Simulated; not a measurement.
### Question
Free-standing sheets of Bi2VSe4, MnBi2Te4-type layer and Bi2NiSe4, MnBi2Te4-type layer are relaxed with plane-wave PAW r²SCAN+D4. Aligned at the vacuum level, what band offsets and what type of junction result?

### Answer
Bi2VSe4: VBM -4.80, CBM -4.22 eV; Bi2NiSe4: VBM -5.45, CBM -4.58 eV. Valence offset 0.65 eV (Bi2VSe4 higher), conduction offset 0.37 eV (Bi2NiSe4 lower): type II (staggered).

Mismatch of the primitive lattice constants: 4.040 against 3.985 Å, 1.4 %.

Natural alignment of Kohn–Sham levels: no interface dipole, strain or quasiparticle shift.

Spin orders computed, not proven ground states: Bi2VSe4, MnBi2Te4-type layer ferromagnetic; Bi2NiSe4, MnBi2Te4-type layer ferromagnetic. All cells were relaxed under the symmetry of their starts (and spin orders); stability against distortions was not tested throughout. Scalar-relativistic: spin–orbit coupling is off unless named, which matters more the heavier the elements. Constructed layers (a layer type filled with these elements): Bi2VSe4, MnBi2Te4-type layer; Bi2NiSe4, MnBi2Te4-type layer.

Potentials: the later of the program's two PAW sets.

Edges and masses are those of Kohn–Sham bands, whose gap is no quasiparticle gap.
